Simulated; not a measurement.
LiF:
```cif
data_F2Li2
_chemical_formula_sum 'Li2 F2'
_space_group_name_H-M_alt 'P63mc'
_space_group_IT_number 186
_space_group_name_Hall 'P 6c -2c'
_cell_length_a 3.08134
_cell_length_b 3.08134
_cell_length_c 4.78693
_cell_angle_alpha 90.000
_cell_angle_beta 90.000
_cell_angle_gamma 120.000
loop_
_atom_site_label
_atom_site_type_symbol
_atom_site_symmetry_multiplicity
_atom_site_Wyckoff_symbol
_atom_site_fract_x
_atom_site_fract_y
_atom_site_fract_z
_atom_site_occupancy
Li1 Li 2 b 0.33333 0.66667 0.38238 1
F1 F 2 b 0.66667 0.33333 0.49261 1
```

Relaxed at zero pressure with r²SCAN in a plane-wave PAW code.

Problem. The volume is raised by 9 % and shape and atoms relax at that volume. What pressure results, and how do the axes share the change?

Solution. -4.2 GPa; a 2.5 %, b 2.5 %, c 3.8 %; the energy rises by 12 meV/atom.

Problem. The gap sampled on the k-mesh is 8.58 eV before. And after?

Solution. 8.15 eV.

Problem. Give the new structure.

Solution. 
Space group P6₃mc (No. 186); a = b = 3.157 Å, c = 4.971 Å, α = β = 90.00°, γ = 120.00°

```csv
atom,site,symmetry,x,y,z
Li,2b,3m.,0.3333,0.6667,0.3802
F,2b,3m.,0.6667,0.3333,0.4948
```

The phase is kept; no other phase was compared at this pressure.

Space group P6_3mc (wurtzite). The workflow started from a Materials Project entry (that database holds measured and hypothetical structures alike); the Crystallography Open Database copy checked does not list it. It is not the phase usual at ambient conditions (space group No. 225). Symmetry was held in the r²SCAN relaxation; phonons on a q-mesh show no instability.

Potentials: the later of the program's two PAW sets.
